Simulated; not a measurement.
Formation energies at 0 K from DFT-PBE with PAW potentials, against the elements in the same set-up, with no fitted corrections:

```tsv
phase	ΔH_f (eV/atom)
NbPd3, I4/mmm (Nb on 2a, Pd on 4d, Pd on 2b)	-0.435
Nb2Pd, Fmmm (Nb on 8i, Pd on 4a)	-0.237
NbPd2, Immm (Nb on 2a, Pd on 4i)	-0.433
```

Problem. Is NbPd2, Immm (Nb on 2a, Pd on 4i) stable against these phases and the elements?

Solution. The lowest competing mixture is 0.80 NbPd3 + 0.20 Nb2Pd (fractions of atoms) at -0.396 eV/atom, so it lies 38 meV/atom below it and is stable within this set. The full set behind this holds at least three quarters of the ordered compounds of these elements in the selection from the Crystallography Open Database that was checked; others could change the result.

Standing as an ambient phase not checked: NbPd2, Immm (Nb on 2a, Pd on 4i); NbPd3, I4/mmm (Nb on 2a, Pd on 4d, Pd on 2b); Nb2Pd, Fmmm (Nb on 8i, Pd on 4a). Perhaps ordered models of mixed-site phases: NbPd2, Immm (Nb on 2a, Pd on 4i); Nb2Pd, Fmmm (Nb on 8i, Pd on 4a). All cells were relaxed under the symmetry of their starts (and spin orders); stability against distortions was not tested throughout. Rows with no word on spin ran without spin polarisation. Spin–orbit coupling is left out wherever it is not named.

Potentials: the later of the program's two PAW sets.

Formation energies count from the lowest solids of the elements computed at the same level, not from gases.
